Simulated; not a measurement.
Input:

Input:
```yaml
crystal:
  lattice:
    - [4.1786494686, 0.0, 0.0]
    - [0.0, 4.1786494686, 0.0]
    - [0.0, 0.0, 4.1786494686]
  atoms:
    - { symbol: Ti, position: [0.5, 0.5, 0.0] }
    - { symbol: Ti, position: [0.0, 0.5, 0.5] }
    - { symbol: Ti, position: [0.5, 0.0, 0.5] }
    - { symbol: Al, position: [0.0, 0.0, 0.0] }
    - { symbol: C, position: [0.5, 0.5, 0.5] }
kpoints:
  mp_grid: { grid: [10, 10, 10] }
basis: { xc_grid: 2 }
hamiltonian:
  xc: pbe
  pseudopotentials: { kind: paw }
scf:
  occupations: { method: gaussian, width: 0.05 }
checkpoint: { read: metal.run }
output: { bader: true, populations: true }
```

Output (shortened):

```
Pseudopotential: Ti, paw, valence charge 12
Pseudopotential: Al, paw, valence charge 3
Pseudopotential: C, paw, valence charge 4
Functional definition: PBE
Crystal: 5 atoms, lattice volume = 72.964 Å³
Basis set: ecut = 420 eV, 1365 PW (Γ), exchange–correlation on 60×60×60 points (8 copies of the dense FFT grid, shifted against one another)
Bands: 32, of which v1, the nominal top of the filled ones, is band 22 counted from 1 (21 counted from 0)
Symmetry: 48 space group operations
Space group: Pm-3m (ITA 221), of the structure as read, at distance tolerance 4.2e-5 Å
k-points: 56 of 1000
Stability of the state it starts from, as read at its close in the unpolarized treatment …
iter 1 solved again at ethr=2.33e-8 eV; its pass at ethr=3.10e-3 eV (dr2=1.00e-5 eV) is discarded
SCF iter   1: F=—  HF=-8290.468639 eV  |F-HF|=—  |Δ(HF+E_count)|=         —  Δρ=3.72e-7  dr2=8.76e-11  ethr=2.33e-8  ⟨swp⟩=3.0  Hψ=10542  notcnv=0
preconditioner: auto → Kerker (q_TF=auto, 2.498 Å⁻¹)
SCF iter   2: F=-8290.468639 eV  HF=-8290.468639 eV  |F-HF|=1.64e-11  |Δ(HF+E_count)|=   8.47e-9  Δρ=2.40e-7  dr2=4.29e-11  ethr=1.00e-12  ⟨swp⟩=5.0  Hψ=5687  notcnv=0
SCF 1 converged in 2 iterations: F = -8290.468639 eV  dr2 = 4.29e-11
SCF converged after 2 iterations
Free energy (F): -8290.468639 eV
Harris-Foulkes:  -8290.468639 eV  (|F-HF|=1.64e-11)
Internal energy: -8290.465519 eV  (E = F + TS)
E sigma→0 (E₀):  -8290.467079 eV
Entropy (-TS):   -0.003120 eV (-0.624 meV/atom)
Fermi energy:    12.306139 eV
--- Per-component energies (eV) ---
  E_band       = -478.487757
  E_kinetic    = 931.198862
  E_local      = -3092.096013  (includes V_loc(G=0)·N_el)
  E_nonlocal   = 59.131313
  E_hartree    = 1300.971354
  E_xc         = -382.332342
  E_vxc        = -457.283641  (∫ρ·V_xc dr)
  E_paw        = -3708.470339  (= ΣΔE_a)
  E_vpaw       = -521.381344  (= ΣTr[D̂ρ^β])
  E_aug_tail   = 0.000408  (compensation charges beyond the density's cutoff)
  E_ewald      = -3398.868762
  E_smearing   = -0.003120  (= −TS)
  E_closure    = 0.000000  (closes the sum)
  Σ components = -8290.468639   (vs F -8290.468639, Δ=0.00e0)
  [band-id]    e_kinetic+e_local+e_nonlocal+2·e_hartree+e_vxc+e_vpaw+e_augmentation_tail = -478.487707   (vs E_band -478.487757, Δ=5.00e-5)
--- Band table (eV; the first three rows and the last of 56) ---
  k-point 0: bands = ["-44.6435", "-44.5353", "-44.5353", "-21.0853", "-21.0853", "-21.0853", "-20.8419", "-20.8419", "-20.8419", "-20.6664", "-20.6664", "-20.6664", "0.4744", "5.3726", "10.3665", "10.3665", "10.3665", "10.5169", "10.5169", "10.8053", …
  k-point 1: bands = ["-44.6411", "-44.5376", "-44.5353", "-21.0794", "-21.0794", "-21.0765", "-20.8437", "-20.8437", "-20.8426", "-20.6776", "-20.6706", "-20.6706", "0.5407", "5.4345", "9.8861", "10.2540", "10.2540", "10.6011", "10.6912", "10.8404", …
  k-point 2: bands = ["-44.6344", "-44.5444", "-44.5352", "-21.0629", "-21.0629", "-21.0509", "-20.8493", "-20.8493", "-20.8445", "-20.7098", "-20.6818", "-20.6818", "0.7241", "5.6008", "9.1977", "10.0459", "10.0459", "10.5349", "10.8417", "10.8840", …
  k-point 55: bands = ["-44.5708", "-44.5708", "-44.5708", "-21.2811", "-21.0521", "-21.0521", "-21.0521", "-20.7134", "-20.7134", "-20.7134", "-20.6293", "-20.6293", "3.0562", "7.0562", "7.0562", "7.0562", "7.1568", "10.7719", "10.7719", "10.7719", …
--- Löwdin populations: 5 sites ---
  site symbol       q [e]
     0     Ti     11.3608
     1     Ti     11.3608
     2     Ti     11.3608
     3     Al      3.7720
     4      C      4.8909
  spilling = 0.005926 (of n_electrons = 43.000000)
--- Bader charges: 5 sites ---
  site symbol  charge [e]  shift [e]
     0     Ti      1.1394     0.0001
     1     Ti      1.1394     0.0001
     2     Ti      1.1394     0.0001
     3     Al     -1.1428     0.0000
     4      C     -2.2753     0.0004
  shift: an alarm, by how much a part of what the PAW files miss would move the charge. Where it is large, compare
  with a run on PAW files of another source; a small one proves nothing
  estimated error of the sums over rays = 7.5e-4 e
```

Cost: about 60 core-seconds (a rough figure) on shared cores.

The workflow started from a Materials Project entry (that database holds measured and hypothetical structures alike); the Crystallography Open Database copy checked does not list it. Its standing as an ambient phase is unchecked. The PBE relaxation kept the symmetry of its start; of distortions, only those at the zone centre were tested. The run is not spin-polarised.

Potentials: the later of the program's two PAW sets.

The program is a plane-wave DFT code.
